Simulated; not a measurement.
Polymorphs of GaSb, each relaxed with DFT-PBEsol with PAW potentials:

A: rock salt (Fm-3m), a = 5.6961 Å, b = 5.6961 Å, c = 5.6961 Å, α = 90.00°, β = 90.00°, γ = 90.00°

B: P6_3mc, a = b = 4.3128 Å, c = 14.1546 Å, α = β = 90.00°, γ = 120.00°

C: zinc blende (F-43m), a = b = c = 6.112 Å, α = β = γ = 90.00°

D: P6_422, a = b = 4.345 Å, c = 9.414 Å, α = β = 90.00°, γ = 120.00°

E: NiAs type (P6_3/mmc), a = b = 3.8713 Å, c = 7.1476 Å, α = β = 90.00°, γ = 120.00°

Q: Put the candidates in order of energy per atom at 0 K, lowest first, for PBEsol.

A: C (+0 meV/atom), B (+5 meV/atom), D (+114 meV/atom), A (+151 meV/atom), E (+165 meV/atom)

Typed or built starts: A; B; D; E. Not the usual ambient phase: A; B; D; E. All cells were relaxed under the symmetry of their starts (and spin orders); stability against distortions was not tested throughout. Scalar-relativistic: spin–orbit coupling is off unless named, which matters more the heavier the elements.

Energies hold the estimated change up to a 700 eV cutoff; steps of a few meV lie near the error of the meshes.

Potentials: the earlier of the program's two PAW sets. The files were generated under PBE; for other functionals the program regenerates the frozen cores, and for LDA and PBEsol the local potential too.
